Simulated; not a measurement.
Relaxed MoP (WC type, space group P-6m2):

```
CELL_PARAMETERS angstrom
      6.48160     0.00000     0.00000
     -1.62040     2.80662     0.00000
      0.00000     0.00000     3.19537
ATOMIC_POSITIONS crystal
  Mo 0.00000 0.00000 0.00000
  Mo 0.50000 0.00000 0.00000
  P  0.33333 0.33333 0.50000
  P  0.83333 0.33333 0.50000
```

A phonon eigenvector at M = (0.5, 0.0, 0.0) is frozen into this cell: atom i moves by Q times the vector below, so Q is the largest atomic displacement, in Å. The cell is held. (q is in reciprocal vectors of the primitive cell; the cell shown is doubled to hold the pattern.)

| atom | x | y | z |
|---|---|---|---|
| Mo1 | 0.000 | 0.000 | -0.132 |
| Mo2 | 0.000 | 0.000 | 0.132 |
| P3 | 0.000 | 0.000 | -1.000 |
| P4 | 0.000 | 0.000 | 1.000 |

Calculation: PBE (plane waves to 420 eV, PAW, scalar-relativistic). k mesh 8×16×15 (Γ-centred), Fermi-Dirac smearing 0.05 eV. With partly filled bands, energies and forces of such displacements shift with the k mesh and the smearing. MoP is run without spin polarisation. MoP was relaxed with its symmetry unable to fall.

At one point of the scan the forces (eV/Å) are:

```
atom      Fx      Fy      Fz
----  ------  ------  ------
Mo1    0.025   0.015   0.560
Mo2    0.025   0.015  -0.560
P3    -0.025  -0.015   1.335
P4    -0.025  -0.015  -1.335
```

### Question
Which point is it?
(A) Q = 0.033 Å
(B) Q = 0.017 Å
(C) Q = 0.067 Å
(D) Q = 0.100 Å

### Answer
D, Q = 0.100 Å

(A displaced cell: forces are minus the slopes of the energy, force constants its curvatures, and phonons follow from these.)
